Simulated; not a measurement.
Data:

CaZn2P2:
```
CELL_PARAMETERS angstrom
      4.01310     0.00000     0.00000
     -2.00655     3.47545     0.00000
      0.00000     0.00000     6.81299
ATOMIC_POSITIONS crystal
  Ca 0.00000 0.00000 0.00000
  Zn 0.33333 0.66667 0.63318
  Zn 0.66667 0.33333 0.36682
  P  0.66667 0.33333 0.73650
  P  0.33333 0.66667 0.26350
```

This is the r²SCAN-relaxed structure. Tensor components refer to the Cartesian frame of this cell.

Task: All from the unnamed program at the r²SCAN level (PAW), unless another level is named. Give the smallest direct gap on the standard path.

Result: 1.43 eV.

Task: And the hole effective mass, band 1 of 2 at the edge?

Result: 0.46 along x, 0.61 along z (mₑ).

Task: Next, the conduction-band minimum?

Result: at M (3 equivalent valleys).

Space group P-3m1. The workflow started from a Materials Project entry (that database holds measured and hypothetical structures alike); the Crystallography Open Database files this formula in space group No. 164, but the cells were not matched. Whether it is the stable phase at ambient conditions was not checked. Symmetry was held in the r²SCAN relaxation; whether a distortion lowers the energy is not shown.

Potentials: the later of the program's two PAW sets.
